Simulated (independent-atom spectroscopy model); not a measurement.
## X-ray reflectivity of TiSi₂ / MgO

Model calculation of the specular X-ray reflectivity by Parratt recursion with Névot-Croce roughness and Henke factors; no beam divergence or background; θ is the grazing angle of incidence, not 2θ. Photon energy 8047.8 eV; layers from the top.

```tsv
layer	density (g/cm³)	thickness (nm)	roughness of its top (nm)
TiSi₂	3.74	12.7	0.96
MgO	3.58	substrate	0.93
```

| θ (°) | log₁₀ R |
| --- | --- |
| 0.1 | -0.02 |
| 0.15 | -0.03 |
| 0.2 | -0.05 |
| 0.25 | -0.09 |
| 0.3 | -0.78 |
| 0.35 | -1.25 |
| 0.4 | -1.65 |
| 0.45 | -2.00 |
| 0.5 | -2.29 |
| 0.55 | -2.50 |
| 0.6 | -2.68 |
| 0.65 | -2.87 |
| 0.7 | -3.09 |
| 0.75 | -3.31 |
| 0.8 | -3.52 |
| 0.85 | -3.68 |
| 0.9 | -3.82 |
| 0.95 | -3.97 |
| 1 | -4.14 |
| 1.05 | -4.34 |
| 1.1 | -4.55 |
| 1.15 | -4.73 |
| 1.2 | -4.88 |
| 1.25 | -5.02 |
| 1.3 | -5.17 |
| 1.35 | -5.35 |
| 1.4 | -5.56 |
| 1.45 | -5.77 |
| 1.5 | -5.96 |
| 1.55 | -6.11 |
| 1.6 | -6.25 |
| 1.65 | -6.42 |
| 1.7 | -6.63 |
| 1.75 | -6.86 |
| 1.8 | -7.08 |
| 1.85 | -7.28 |
| 1.9 | -7.44 |
| 1.95 | -7.60 |
| 2 | -7.79 |
| 2.05 | -8.02 |
| 2.1 | -8.27 |
| 2.15 | -8.52 |
| 2.2 | -8.73 |
| 2.25 | -8.91 |

The reflectivity stays below one half from 0.3° on. Away from its ends the grid shows no minima deeper than 0.02 in log₁₀ R, and log₁₀ R is -8.9 at 2.25°.
